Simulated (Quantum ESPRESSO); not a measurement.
```
KF4H3
1.0
    3.70161     2.13713     3.81593
   -3.70161     2.13713     3.81593
    0.00000    -4.27425     3.81593
K H F
2 6 8
Direct
  0.00000   0.00000   0.00000
  0.50000   0.50000   0.50000
  0.44031   0.25000   0.05970
  0.55970   0.75000   0.94031
  0.05970   0.44031   0.25000
  0.94031   0.55970   0.75000
  0.25000   0.05970   0.44031
  0.75000   0.94031   0.55970
  0.75000   0.07880   0.42120
  0.25000   0.92120   0.57880
  0.42120   0.75000   0.07880
  0.57880   0.25000   0.92120
  0.07880   0.42120   0.75000
  0.92120   0.57880   0.25000
  0.25000   0.25000   0.25000
  0.75000   0.75000   0.75000
```
The cell was made here from a computed Materials Project entry: F9 and its equivalents moved by 0.04 Å along (-0.50, 0.87, 0.00), space group kept. The parent is KH3F4 in R-3c; whether this form has been observed was not checked. Stability against distortions was not tested.

A lattice sum over point charges, one formal value an element (K +1, H +1, F -1), with no Sternheimer factor, costs far less than a self-consistent run. Taken along the main axis of each site's self-consistent tensor, it gives:

```json
[
 {"site": "K (atoms 1, 2)", "V along that axis, point charges (a.u.)": "0.013"},
 {"site": "H (atoms 3, 4, 5, 6, 7, 8)", "V along that axis, point charges (a.u.)": "-0.350"},
 {"site": "F1 (atoms 9, 10, 11, 12, 13, 14)", "V along that axis, point charges (a.u.)": "0.258"},
 {"site": "F2 (atoms 15, 16)", "V along that axis, point charges (a.u.)": "-0.117"}
]
```

How do the values of PBE PAW (JTH datasets; density from pw.x of a modified build of Quantum ESPRESSO, gradients reconstructed from it by a script) compare?


```
site  Vzz, PAW (a.u.)  PAW over point charges
----  ---------------  ----------------------
K               0.152                      12
H               0.179                    -0.5
F1              1.941                     7.5
F2             -0.803                     6.9
```
Along that axis the sign differs on H.  Cores are frozen. Against all-electron runs on small test molecules, this scheme's |Vzz| missed by +10 % on K, −3 to +1 % on H, −6 to +4 % (−29 % in KF) on F.
